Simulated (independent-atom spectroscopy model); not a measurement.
## Ion backscattering of P₂S₃

Material: P₂S₃, density 2.035 g/cm³ (from a DFT-relaxed cell). Simulated ion backscattering from a thin film (Rutherford cross sections with L'Ecuyer screening, mean atomic weights, no energy loss or resonances); ideal resolution, and atoms about as light as the ion give no peak.

Input settings:

```yaml
task: "rbs"
elements: ["P", "S"]
counts: [2, 3]
density: 2.035   # g/cm^3
ion: "He"
ion_energy: 1.0   # MeV
scattering_angle: 165   # deg
```

Conditions: 1 MeV ⁴He ions, scattering angle 165°.

```
energy (keV)  assignment  relative intensity  kinematic factor  cross section (b/sr)
         600           P                58.5            0.5999                  1.16
         610           S               100.0            0.6105                  1.33
```
